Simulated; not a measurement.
## MnCo (Pm-3m): energy against the cell's spin moment

Geometry: a structure from the Materials Project; nothing is relaxed.

Settings: PBE, 13×13×13 k mesh, Fermi–Dirac smearing of 0.1 eV. PAW means the program on its default frozen-core files; LAPW is all-electron LAPW. Site moments are integrated in spheres about the atoms, whose radii differ between the methods.

The first input and its command:

```yaml
crystal:
  lattice:
    - [2.8536, 0.0, 0.0]
    - [0.0, 2.8536, 0.0]
    - [0.0, 0.0, 2.8536]
  atoms:
    - { symbol: Mn, position: [0.0, 0.0, 0.0], spin: 4.0 }
    - { symbol: Co, position: [0.5, 0.5, 0.5], spin: 2.0 }
magnetization:
  spin_polarized: true
kpoints:
  mp_grid: { grid: [13, 13, 13] }
scf:
  occupations: { method: fermi_dirac, width: 0.1 }
  lower_state_search: "off"
hamiltonian:
  xc: pbe
  pseudopotentials: { kind: paw }
output:
  forces: true
  stress: true
  eigenvalues: true
  populations: true
  dos: { projected: true, de: 0.1, e_range: [-8, 5] }
  write_density: true
  write_potential: true
  elf: true
  volumetric_format: npy
```

Command: `dft run input.yaml --threads 1 --pin off --max-ram 3072MiB --backend cpu --events-out ev --progress --plain --runs-dir out`

The input for «total moment held at 4.43 μB» by PAW differs from it in these lines, output keys apart:

```diff
-    - { symbol: Mn, position: [0.0, 0.0, 0.0], spin: 4.0 }
-    - { symbol: Co, position: [0.5, 0.5, 0.5], spin: 2.0 }
+    - { symbol: Mn, position: [0.0, 0.0, 0.0], spin: 3.039 }
+    - { symbol: Co, position: [0.5, 0.5, 0.5], spin: 1.391 }
+  initial_magnetization: 4.43
+  spin_locking: { lock_magnetization: hard }
```

The input for «total moment held at 4.84 μB» by LAPW differs from it in these lines, output keys apart:

```diff
-    - { symbol: Mn, position: [0.0, 0.0, 0.0], spin: 4.0 }
-    - { symbol: Co, position: [0.5, 0.5, 0.5], spin: 2.0 }
+    - { symbol: Mn, position: [0.0, 0.0, 0.0], spin: 3.321 }
+    - { symbol: Co, position: [0.5, 0.5, 0.5], spin: 1.519 }
+  initial_magnetization: 4.84
+  spin_locking: { lock_magnetization: hard }
-  pseudopotentials: { kind: paw }
+  pseudopotentials: { kind: all_electron, lapw: { basis_error: 0.001 } }
```

Each run fixes M = N↑ − N↓ with two Fermi levels; the holding field B = (E_F↑ − E_F↓)/2μB is the slope of the free energy against M over μB. Energies count from each method's free run. The held moment starts on the atoms that carry the free run's moments.

Problem. Does the cell keep a net moment when the moments are free, and how does its energy change with a held moment?

Solution. The free run ends with M = 4.03 μB per cell. 
```json
{"M (μB/cell)": "0.00", "ΔF PAW (meV/cell)": "+846.1", "ΔF LAPW (meV/cell)": "–", "B, PAW (T)": "–", "largest site moment, PAW (μB)": "0.00", "pressure, PAW (GPa)": "-16.2"}
{"M (μB/cell)": "1.01", "ΔF PAW (meV/cell)": "+787.1", "ΔF LAPW (meV/cell)": "–", "B, PAW (T)": "-2026", "largest site moment, PAW (μB)": "1.23", "pressure, PAW (GPa)": "-12.7"}
{"M (μB/cell)": "2.02", "ΔF PAW (meV/cell)": "+535.3", "ΔF LAPW (meV/cell)": "+538.2", "B, PAW (T)": "-3916", "largest site moment, PAW (μB)": "1.18", "pressure, PAW (GPa)": "-13.0"}
{"M (μB/cell)": "2.82", "ΔF PAW (meV/cell)": "+328.9", "ΔF LAPW (meV/cell)": "+331.1", "B, PAW (T)": "-5045", "largest site moment, PAW (μB)": "1.77", "pressure, PAW (GPa)": "-9.3"}
{"M (μB/cell)": "3.43", "ΔF PAW (meV/cell)": "+140.6", "ΔF LAPW (meV/cell)": "–", "B, PAW (T)": "-5405", "largest site moment, PAW (μB)": "2.34", "pressure, PAW (GPa)": "-5.0"}
{"M (μB/cell)": "4.43", "ΔF PAW (meV/cell)": "+74.6", "ΔF LAPW (meV/cell)": "+76.5", "B, PAW (T)": "+4878", "largest site moment, PAW (μB)": "2.89", "pressure, PAW (GPa)": "3.6"}
{"M (μB/cell)": "4.84", "ΔF PAW (meV/cell)": "+213.7", "ΔF LAPW (meV/cell)": "+217.6", "B, PAW (T)": "+6813", "largest site moment, PAW (μB)": "3.04", "pressure, PAW (GPa)": "8.3"}
{"M (μB/cell)": "5.44", "ΔF PAW (meV/cell)": "+524.8", "ΔF LAPW (meV/cell)": "+530.6", "B, PAW (T)": "+12513", "largest site moment, PAW (μB)": "3.28", "pressure, PAW (GPa)": "16.6"}
```

Against an unpolarised PAW run, spin polarisation gains 423.1 meV per atom; the pressure goes from -16.2 to 0.0 GPa, the usual magnetovolume effect: the magnetic state wants the larger volume.

Separate runs put a uniform field on the spins (g = 2):

```
field (T)  M PAW (μB/cell)  M LAPW (μB/cell)
      200            4.038             4.037
     1000            4.067             4.066
     3000            4.174             4.168
```

The rows needn't lie on one branch: at M = 0 the run is unmagnetised, and at some held moments the sites turn against each other (M = 1.01: 1.23, -0.24 μB), so slopes across such rows needn't follow B.

The runs typed with the search for lower states off end where their start leads. None of this fixes the real material's magnetic order: only patterns that fit the cell were computed, at zero temperature, with a functional that can overstate moments.

Time and hardware: 21 timed runs behind this (inputs of 2 atoms) took 2.9 to 71 s of wall time each (median 9.6 s), on one thread of Arm Neoverse V1. The hosts were shared with other jobs. The program was a development build.
